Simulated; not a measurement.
Input file of a DFT run on AcTe with the program:

```yaml
crystal:
  lattice:
    - [3.9994539234, -0.0399945392, 0.0]
    - [-0.0399945392, 3.9994539234, 0.0]
    - [0.0, 0.0, 3.9994539234]
  atoms:
    - { symbol: Ac, position: [0.0, 0.0, 0.0] }
    - { symbol: Te, position: [0.5, 0.5, 0.5] }
basis:
  ecutwfc: 600
  ecutrho_ratio: 5
kpoints:
  mp_grid: { grid: [8, 8, 8] }
hamiltonian:
  xc: pbesol
scf:
  occupations: { method: gaussian, width: 0.05 }
output:
  forces: true
  stress: true
  eigenvalues: true
```

This is a trial structure made by placing the elements on a prototype's sites, so it needn't be the stable form.

**Question.** Predict the main results.

**Answer.** Pressure 0.0 GPa, gap on the mesh zero (metallic) (PBEsol, scalar-relativistic).

What the program printed, in part:

```
Pseudopotentials: kind: paw
Pseudopotential: Ac, paw, valence charge 21, recommended cutoff 590 eV (normal), Ac.paw
Pseudopotential: Te, paw, valence charge 16, recommended cutoff 420 eV (normal), Te.paw
Crystal: 2 atoms, lattice volume = 63.967 Å³
Basis set: ecut = 600 eV, 2103 PW (Γ), exchange–correlation on 72×72×72 points (8 copies of the dense FFT grid, shifted against one another)
Bands: 23, of which v1, the nominal top of the filled ones, is band 19 counted from 1 (18 counted from 0)
Symmetry: 8 space group operations
Space group: Cmmm (ITA 65), of the structure as read, at distance tolerance 4.0e-5 Å
k-points: 105 of 512
Initial density: superposition of atomic densities (chi_scale 0.1, normalization cell, long waves kept (reshape's long-wave potential 0.00 eV rms))
Initial wavefunctions: pseudopotential atomic-orbital guess
Functional: x = pbesol(κ = 0.804, μ = 0.12346), c = pbesol(β = 0.046)
```

SCF trace (energy estimate counted from the last row):
```
iteration   ΔE (eV)  density residual (eV)
        1    -1.441                 4.08e0
        2    -0.441                 1.21e0
        3    -0.016                5.24e-2
        4  -2.5e-04                1.96e-3
        5  -2.7e-05                1.11e-4
        6   1.0e-06                4.42e-6
        7     0.000                5.11e-8
        8     0.000                5.27e-9
```

```
SCF 1 converged in 8 iterations: F = -22762.792468 eV  dr2 = 5.27e-9
SCF converged after 8 iterations
Free energy (F): -22762.792468 eV
E sigma→0 (E₀):  -22762.790865 eV
Entropy (-TS):   -0.003205 eV (-1.603 meV/atom)
Fermi energy:    14.469943 eV
--- Per-component energies (eV) ---
  E_band       = -790.674879
  E_kinetic    = 580.355123
  E_local      = -4124.931767  (includes V_loc(G=0)·N_el)
  E_nonlocal   = 326.496088
  E_hartree    = 1788.468324
  E_xc         = -738.835711
  E_vxc        = -330.383269  (∫ρ·V_xc dr)
  E_paw        = -16064.778216  (= ΣΔE_a)
  E_vpaw       = -819.148155  (= ΣTr[D̂ρ^β])
  E_aug_tail   = 0.000712  (compensation charges beyond the density's cutoff)
  E_ewald      = -4530.176440
  E_core_change = 0.612624  (= ΣΔE_core)
  E_smearing   = -0.003205  (= −TS)
--- Forces (eV/Å), atoms counted from 1 ---
  atom   1  Ac     0.00000000     0.00000000     0.00000000
  atom   2  Te     0.00000000     0.00000000     0.00000000
--- Stress (GPa, compression-positive) ---
        0.045018       0.577760       0.000000
        0.577760       0.045018       0.000000
        0.000000       0.000000      -0.009647
  P = ⅓ Tr σ = 0.0268 GPa (0.268 kbar)
```

It took roughly 19 core-seconds on a shared host.

Scalar-relativistic only: spin–orbit splittings of the heavy atoms' levels are missing. The cell is a metal with an odd number of electrons, and spin polarisation wasn't tried.
